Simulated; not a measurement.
# How far is this Al4Co3Ni from the hull?

Theory: DFT PBE, scalar-relativistic, plane waves, PAW. Settings: cutoff 420 eV, Γ-centred meshes spaced at most about 0.3 Å⁻¹, and about 0.25 Å⁻¹ or finer for metals (2π included), Gaussian smearing. Spin is collinear in cells that carry moments; the others ran without spin or lost their moments.

Energies over the elements count from the elements' standard structures at the same level, with no fitted energy shifts.

All energies are static (0 K, no zero-point motion). The k mesh leaves some 4 meV/atom of noise in the energy of each metallic cell. The magnetic state reached may not be the lowest.

The competitors are the elements and 18 reference phases of this chemical system (from databases or known types, among them Al2CoNi, Al3Co, Al3Ni, Al3Ni2, Al3Ni5, Al4Ni3, Al5Co2, Al9Co2), relaxed at the same level; some compounds that the Crystallography Open Database lists (Al13Co4) aren't among them, so the margin is a lower bound.

The candidate was reached from: Ni/Co ordered on a cell of AlNi.

Space group P4/mmm (No. 123). a = 5.734 Å, b = 5.734 Å, c = 2.860 Å, α = 90.00°, β = 90.00°, γ = 90.00°
```
atom  site  symmetry       x       y       z
  Al    4j      m.2m  0.2478  0.7522  0.0000
  Co    1b     4/mmm  0.0000  0.0000  0.5000
  Ni    1d     4/mmm  0.5000  0.5000  0.5000
  Co    2e      mmm. 0.5000  0.0000  0.5000
```

Problem. Where does it stand against these competitors?

Solution. Not stable. Its formation energy is -0.596 eV/atom. The lowest competing mixture at this composition is this:

| phase | space group | source | share of atoms | ΔE_f (eV/atom) |
| --- | --- | --- | --- | --- |
| AlCo | Pm-3m (No. 221) | Materials Project | 0.7500 | -0.592 |
| AlNi | P4/mmm (No. 123) | Materials Project | 0.2500 | -0.653 |

The mixture lies at -0.607 eV/atom, and the candidate lies at least 11 meV/atom above it. The candidate matches no cell in the subsets of the Crystallography Open Database and the Materials Project at hand. Whether it is a true minimum wasn't tested by phonons. It carries parallel moments up to 0.3 μB.
